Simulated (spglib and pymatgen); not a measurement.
ZnS: a form to analyse

Space group P3m1 (No. 156); a = 3.808 Å, b = 3.808 Å, c = 49.818 Å, α = 90.00°, β = 90.00°, γ = 120.00°

| atom | site | symmetry | x | y | z |
|---|---|---|---|---|---|
| Zn | 1b | 3m. | 0.3333 | 0.6667 | 0.6250 |
| Zn | 1c | 3m. | 0.6667 | 0.3333 | 0.1250 |
| Zn | 1a | 3m. | 0.0000 | 0.0000 | 0.3750 |
| Zn | 1b | 3m. | 0.3333 | 0.6667 | 0.0626 |
| Zn | 1c | 3m. | 0.6667 | 0.3333 | 0.5000 |
| Zn | 1b | 3m. | 0.3333 | 0.6667 | 0.2500 |
| Zn | 1c | 3m. | 0.6667 | 0.3333 | 0.3125 |
| Zn | 1a | 3m. | 0.0000 | 0.0000 | 0.7500 |
| Zn | 1c | 3m. | 0.6667 | 0.3333 | 0.6875 |
| Zn | 1a | 3m. | 0.0000 | 0.0000 | 0.1875 |
| Zn | 1b | 3m. | 0.3333 | 0.6667 | 0.4375 |
| Zn | 1b | 3m. | 0.3333 | 0.6667 | 0.9375 |
| Zn | 1a | 3m. | 0.0000 | 0.0000 | 0.5625 |
| Zn | 1c | 3m. | 0.6667 | 0.3333 | 0.8750 |
| Zn | 1b | 3m. | 0.3333 | 0.6667 | 0.8125 |
| Zn | 1a | 3m. | 0.0000 | 0.0000 | 0.0000 |
| S | 1a | 3m. | 0.0000 | 0.0000 | 0.2344 |
| S | 1b | 3m. | 0.3333 | 0.6667 | 0.2969 |
| S | 1c | 3m. | 0.6667 | 0.3333 | 0.3594 |
| S | 1c | 3m. | 0.6667 | 0.3333 | 0.5469 |
| S | 1b | 3m. | 0.3333 | 0.6667 | 0.1094 |
| S | 1c | 3m. | 0.6667 | 0.3333 | 0.7343 |
| S | 1b | 3m. | 0.3333 | 0.6667 | 0.9843 |
| S | 1c | 3m. | 0.6667 | 0.3333 | 0.9219 |
| S | 1a | 3m. | 0.0000 | 0.0000 | 0.7968 |
| S | 1b | 3m. | 0.3333 | 0.6667 | 0.6719 |
| S | 1a | 3m. | 0.0000 | 0.0000 | 0.4219 |
| S | 1b | 3m. | 0.3333 | 0.6667 | 0.8593 |
| S | 1a | 3m. | 0.0000 | 0.0000 | 0.6093 |
| S | 1a | 3m. | 0.0000 | 0.0000 | 0.0469 |
| S | 1c | 3m. | 0.6667 | 0.3333 | 0.1719 |
| S | 1b | 3m. | 0.3333 | 0.6667 | 0.4844 |

Primitive lattice vectors (Å):
```
 3.8079   0.0000   0.0000
-1.9039   3.2977   0.0000
 0.0000   0.0000  49.8181
```

Task: Compute the reciprocal basis b1, b2, b3 (a_i·b_j = 2π δ_ij).

Result: rows in 1/Å:
```
1.6500  0.9527  0.0000
0.0000  1.9053  0.0000
0.0000  0.0000  0.1261
```

Zone volume 0.3965 Å⁻³.

Task: How many irreducible k-points remain of a Γ-centred 18×18×1 mesh, with time reversal?

Result: 37 of 324.

The structure is the DFT-relaxed one (GGA, GGA+U or r2SCAN) of Materials Project entry mp-555779. By spglib and pymatgen, symprec 0.01 Å.
